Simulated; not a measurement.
# Ti$_{2}$Cd: stiffness from a series of strains

```yaml
crystal:
  lattice:
    - [-1.43250, 1.43250, 6.71000]
    - [1.43250, -1.43250, 6.71000]
    - [1.43250, 1.43250, -6.71000]
  atoms:
    - { symbol: Ti, position: [0.32400, 0.32400, 0.00000] }
    - { symbol: Ti, position: [0.67600, 0.67600, 0.00000] }
    - { symbol: Cd, position: [0.00000, 0.00000, 0.00000] }
```

Atoms are numbered in the order listed.

The cell comes from COD entry 1525205, which wasn't checked; take it as a given geometry.

Computed with DFT, LDA, all-electron LAPW, scalar-relativistic.

Numerical set-up: a Γ-centred 16×16×16 k mesh, Fermi–Dirac smearing of 0.08 eV, basis error target 1 meV/atom, no spin polarisation.

The strain is applied along the Cartesian axes of the cell as listed (the other components stay zero). Fractional coordinates are held (clamped ions).

σ is the change of stress from the unstrained cell, whose pressure is -8.11 GPa (positive in compression); in σ tension is positive, so slopes are stress–strain coefficients at that pressure. In a metal the k mesh adds noise.

Only quantities that a quadratic follows smoothly over the whole series are listed; rougher ones are left out.

```tsv
εzz	σzz (GPa)	σxx (GPa)
-0.0200	-2.76	-1.38
0.0000	0.00	0.00
0.0100	1.30	0.60
0.0200	2.57	1.14
```

(1) Fit the series and read off the stiffness at zero strain.

(2) One run, at εzz = -0.0100, is withheld. Predict its row.

Results:

(1) Least-squares fits y = p0 + p1 x + p2 x² to the rows give σzz (GPa): p1 = 133, p2 = -230; σxx (GPa): p1 = 63, p2 = -300. So C33 = 133 GPa and C13 = 63 GPa, for these axes.

(2) The fits give -1.36, -0.66; the run gave -1.35, -0.66.

Timing: 5 timed runs behind this (inputs of 3 atoms) needed 2.4 to 3.1 min of wall time each (median 2.4 min), on one thread of Arm Neoverse V1. Launch command: `dft run input.yaml --threads 1 --pin off --max-ram 4096MiB --backend cpu --events-out ev --progress --plain --runs-dir out`. The hosts were shared with other jobs. The program was a development build.
